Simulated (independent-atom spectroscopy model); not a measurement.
Angle-resolved photoemission from 5.5 nm AlN on GaAs

Simulated: angle-resolved photoelectron peak ratio of a uniform film on a substrate, with effective attenuation lengths from TPP-2M inelastic mean free paths (nominal band gaps) corrected for elastic scattering by the single-scattering albedo, Dirac-Hartree-Slater cross sections, magic-angle geometry in the dipole approximation. Angles are from the surface normal. Film AlN (3.2 g/cm³) on GaAs (5.32 g/cm³), photon energy 1253.6 eV, peaks N 1s (film) and As 3p3/2 (substrate).

Attenuation lengths: 1.84 nm for the film peak in the film, 2.31 nm for the substrate peak in the film and 1.98 nm in the substrate.

The ratio is R = R∞·[1 − exp(−d/(L_f cos θ))]/exp(−d/(L_s cos θ)), with L_f and L_s the first two lengths and R∞ = 1.460 the ratio of the bulk signals, which holds the third.

| emission angle (°) | film/substrate ratio |
| --- | --- |
| 0 | 14.9 |
| 10 | 15.5 |
| 20 | 17.5 |
| 30 | 22.0 |
| 40 | 31.8 |
| 45 | 41.4 |
| 50 | 58.3 |
| 55 | 91.5 |
